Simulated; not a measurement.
**How far is this Sc₃Ge from the hull?**

Theory: DFT PBE, scalar-relativistic, plane waves, PAW. All cells share a 420 eV cutoff and Γ-centred k meshes spaced at most about 0.3 Å⁻¹ (about 0.25 or finer for metals, 2π included). No spin polarisation.

The zero of energy is the elements' standard structures at the same level; no fitted shifts are applied.

All energies are static (0 K, no zero-point motion).

The competitors are the elements and 4 reference phases of this chemical system (from databases or known types: Sc5Ge3, Sc5Ge4, ScGe, ScGe2), relaxed at the same level; other known phases may be missing.

The candidate was reached from: MgSn3 type (P-6m2).

```
CELL_PARAMETERS angstrom
3.26625 0.00000 0.00000
-1.63312 2.82865 0.00000
0.00000 0.00000 9.70838
ATOMIC_POSITIONS crystal
Sc 0.00000 0.00000 0.00000
Sc 0.66667 0.33333 0.72701
Sc 0.66667 0.33333 0.27299
Ge 0.00000 0.00000 0.50000
```

Task: Into what would it decompose?

Result: Its formation energy is -0.229 eV/atom. The lowest competing mixture at this composition is this:

```csv
phase,space group,source,share of atoms,ΔE_f (eV/atom)
Sc,-,element,0.3333,0.000
Sc5Ge3,P6_3/mcm (No. 193),Materials Project,0.6667,-0.846
```

The mixture lies at -0.564 eV/atom, and the candidate lies 0.33 eV/atom above it (0.34 eV/atom from unrounded values). The candidate matches no cell in the subsets of the Crystallography Open Database and the Materials Project at hand. A phase this far over the hull is unlikely to be made.
